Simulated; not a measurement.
K2BrCl (R-3m) from a database of computed structures, relaxed with r2SCAN, was run in a PAW code under altered settings. All numbers are computed, without spin polarisation but where a row says otherwise.

```
CELL_PARAMETERS angstrom
2.27945 1.31604 7.45613
-2.27945 1.31604 7.45613
0.00000 -2.63208 7.45613
ATOMIC_POSITIONS crystal
K 0.74598 0.74598 0.74598
K 0.25402 0.25402 0.25402
Br 0.50000 0.50000 0.50000
Cl 0.00000 0.00000 0.00000
```

The base run's other keys:
```yaml
kpoints:
  mp_grid: { grid: [4, 4, 4] }
hamiltonian:
  xc: hse06
scf:
  occupations: { method: fixed }
  n_extra_bands: 5
```

It takes 11 iterations with 2671 plane waves at 420 eV and 13 k points, and leaves a mean stress of +0.42 GPa. The gap over this mesh is 5.765 eV. It ran on 4 threads of Arm Neoverse V2 (shared host).

Outcomes, with energy and stress as changes against the base:
```tsv
setting	outcome	ΔF (meV/atom)	Δ mean stress (GPa)	gap on the mesh (eV)	iterations	wall time
PBE hybrid, exx coeff 1.0, omega 0.1 1/Å	converged	–	-0.9	10.950	21	31 s
PBE hybrid, exx coeff 0.15, omega 0.2078 1/Å	converged	–	+0.1	5.287	10	22 s
PBE hybrid, exx coeff 0.5, unscreened	converged	–	-0.3	8.445	16	26 s
basis.ecutwfc: 250	converged, warned	+113	0.0	5.790	12	9.8 s
```
A dash marks a value that wasn't obtained or can't be compared. Stress is positive in compression. The base took 23 s.

- PBE hybrid, exx coeff 1.0, omega 0.1 1/Å. That is 100 % exact exchange, screened with ω = 0.1 1/Å, against HSE06's 25 % screened at 0.208 1/Å. The mean stress moves by -0.9 GPa and the gap on the mesh by +5.185 eV (to 10.950). Totals of different functionals aren't comparable. The program warns that on this mesh the truncation of the exchange isn't bounded, so part of the change can be an error of the mesh.
- PBE hybrid, exx coeff 0.15, omega 0.2078 1/Å. That is 15 % exact exchange, screened with ω = 0.2078 1/Å, against HSE06's 25 % screened at 0.208 1/Å. The mean stress moves by +0.1 GPa and the gap on the mesh by -0.478 eV (to 5.287). Totals of different functionals aren't comparable.
- PBE hybrid, exx coeff 0.5, unscreened. That is 50 % exact exchange, at all ranges, against HSE06's 25 % screened at 0.208 1/Å. The mean stress moves by -0.3 GPa and the gap on the mesh by +2.680 eV (to 8.445). Totals of different functionals aren't comparable.
- basis.ecutwfc: 250. 1219 plane waves in place of 2671. The free energy moves by +113 meV an atom, the mean stress by 0.0 GPa and the gap on the mesh by +0.025 eV (to 5.790). The basis is too small: these are errors of the cutoff. Warned: cutoff below recommended.

The runs are scalar-relativistic, without spin-orbit coupling.

The program warns that its thresholds are loose for a hybrid's stress.
